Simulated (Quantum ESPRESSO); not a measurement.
ScTa(PbO$_{3}$)$_{2}$, space group I4/mmm (No. 139):

```
Pb2ScTaO6
1.0
    0.00000     4.14631     4.02315
    4.14631     0.00000     4.02315
    4.14631     4.14631     0.00000
Sc Ta Pb O
1 1 2 6
Direct
  0.00000   0.00000   0.00000
  0.50000   0.50000   0.50000
  0.25000   0.25000   0.25000
  0.75000   0.75000   0.75000
  0.25506   0.25506   0.74494
  0.74494   0.74494   0.25506
  0.74271   0.25729   0.25729
  0.25729   0.74271   0.74271
  0.25729   0.74271   0.25729
  0.74271   0.25729   0.74271
```
The cell was made here from a computed Materials Project entry: strained by -2 % along the cube axis and by +1 % across it, atoms relaxed (PBE without dispersion, pw.x of a modified build of Quantum ESPRESSO, symmetry kept). The parent is ScTa(PbO3)2 in Fm-3m; whether this form has been observed was not checked. Stability against distortions was not tested. The run has no spin polarisation.

```csv
site,Wyckoff letter,site symmetry
Sc,a,4/mmm
Ta,b,4/mmm
Pb,d,-4m2
O1,e,4mm
O2,h,m2m
```

Cores are frozen. Against all-electron runs on small test molecules, this scheme's |Vzz| missed by −11 % on Sc, −2 to +6 % on O. Ta, Pb had no test against all-electron runs. Spin–orbit coupling is left out, a limit on Ta, Pb.

Where does symmetry force the field gradient to vanish or to be axial, and what does the PAW reconstruction of the field gradient on a scalar-relativistic PBE ground state (Quantum ESPRESSO, JTH datasets) give?


| site | by symmetry | Vzz (a.u.) | η_Q |
|---|---|---|---|
| Sc | axial, η = 0 (an axis of order 3 or more) | -0.333 | 0.00 |
| Ta | axial, η = 0 (an axis of order 3 or more) | -1.218 | 0.00 |
| Pb | axial, η = 0 (an axis of order 3 or more) | -0.160 | 0.00 |
| O1 | axial, η = 0 (an axis of order 3 or more) | -0.216 | 0.00 |
| O2 | η is free | -0.123 | 0.79 |
